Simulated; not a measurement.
**LiMg₆GaO₈: ⁶⁹Ga NMR of the central transition**

Cell: a Materials Project structure (computed, not necessarily an observed phase), atoms as given.

```xyz
16
Lattice="4.2100 0.0000 0.0000 0.0000 4.2100 0.0000 0.0000 0.0000 8.5145" Properties=species:S:1:pos:R:3 pbc="T T T"
Li    0.0000    0.0000    0.0000
Mg    0.0000    0.0000    4.2573
Mg    2.1050    2.1050    4.2573
Mg    0.0000    2.1050    2.0927
Mg    0.0000    2.1050    6.4218
Mg    2.1050    0.0000    2.0927
Mg    2.1050    0.0000    6.4218
Ga    2.1050    2.1050    0.0000
O     0.0000    0.0000    2.1884
O     0.0000    0.0000    6.3261
O     2.1050    2.1050    2.0241
O     2.1050    2.1050    6.4904
O     0.0000    2.1050    0.0000
O     0.0000    2.1050    4.2573
O     2.1050    0.0000    0.0000
O     2.1050    0.0000    4.2573
```

Atom numbers follow the list; atoms alike are taken as one site, whose name carries the number of the first.

All values are calculated (DFT, r2SCAN, plane waves and PAW (field gradients read without the response of the frozen cores, which leaves them typically 4 to 6 % off), scalar-relativistic, 500 eV cutoff, Γ-centred 5×5×3 k-points, Fermi–Dirac smearing 0.02 eV), not measured.

⁶⁹Ga has I = 3/2 and Q = 171.0 mb (Pyykkö 2018); at 9.4 T its Larmor frequency is ν₀ = 96.3 MHz. Only the quadrupole interaction is simulated: positions count from each site's isotropic chemical shift, and shift anisotropy, dipolar and J coupling are left out.

Q: Simulate the second-order pattern (static powder, Gaussian broadening 10 kHz) of site Ga (6 O at 2.02–2.10 Å).

A: The calculation gives C_Q = -14.0 MHz and η = 0.00, so ν_Q = 6.99 MHz and the centre of gravity lies at -526 ppm (-50.7 kHz).

```csv
offset (kHz),height
-186.1,0
-178.5,6
-170.8,68
-163.2,100
-155.5,67
-147.9,52
-140.2,44
-132.6,39
-124.9,36
-117.3,34
-109.6,32
-102.0,30
-94.3,29
-86.7,28
-79.0,27
-71.4,27
-63.7,27
-56.1,26
-48.4,25
-40.8,26
-33.1,25
-25.5,25
-17.8,25
-10.2,25
-2.5,24
5.1,20
12.8,20
20.4,21
28.1,22
35.7,22
43.4,24
51.0,25
58.7,28
66.3,31
74.0,36
81.6,47
89.3,71
96.9,48
104.6,4
112.2,0
```

An axis of threefold or higher order runs through Ga, so V_zz lies along it and η is zero.

At this cell the r2SCAN pressure is -6 GPa, so with r2SCAN the cell would shrink if it were relaxed. The entry's cell may itself be off. The largest force is 0.3 eV/Å, so the atoms aren't at the calculated equilibrium and relaxing them would move these values.

Hardware: 1 thread of Intel Xeon 6975P-C (Granite Rapids) (x86_64; 16 cores open to the job, memory cap 3.0 GiB, no GPU), a shared host with a load of 0.4 a core. Wall time 12 s, CPU time 12 s, peak memory 0.76 GiB.
